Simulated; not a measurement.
TiC₂:
```
TiC2
1.0
    2.66071     0.00000     0.00000
   -1.33035     2.30424     0.00000
    0.00000     0.00000     3.75920
Ti C
1 2
Direct
  0.00000   0.00000   0.00000
  0.33333   0.66667   0.50000
  0.66667   0.33333   0.50000
```

Relaxed with PBEsol. Special points in fractions of this cell's reciprocal vectors: Γ (0.000, 0.000, 0.000); M (0.500, 0.000, 0.000); K (0.333, 0.333, 0.000); A (0.000, 0.000, 0.500); L (0.500, 0.000, 0.500); H (0.333, 0.333, 0.500).

Q: List the band energies nearest the Fermi level at these points for PBEsol (plane waves, PAW).

A: In eV from the Fermi level; about four levels below and three above (degenerate sets whole), none deeper than 8.9 eV; points with the same levels are listed once.

```tsv
k	below	above
Γ	-6.70 -6.70 -4.33	0.55 0.55 1.96 1.96
M	-8.16 -3.93 -2.30	0.90 1.15 3.78
K	-6.15 -6.15 -0.49 -0.49	1.94 3.99 3.99
A	-6.49 -6.49 -2.53 -0.04 -0.04	0.11 0.11 4.20
L	-6.65 -5.93 -0.51	0.32 1.10 2.26
H	-5.65 -5.65	0.59 1.06 1.06
```

Space group P6/mmm. The start of the workflow was typed in or built on a structure type; neither database checked (COD, Materials Project) lists it. Whether it is the stable phase at ambient conditions was not checked. Symmetry was held in the PBEsol relaxation. At this level the phase is dynamically unstable (imaginary phonons). The run is not spin-polarised. The volume moved by 18 % from the start of the relaxation. Its formation energy is positive at this level, so the cell may be metastable or incomplete.

Potentials: the earlier of the program's two PAW sets. The files were generated under PBE; for other functionals the program regenerates the frozen cores, and for LDA and PBEsol the local potential too.
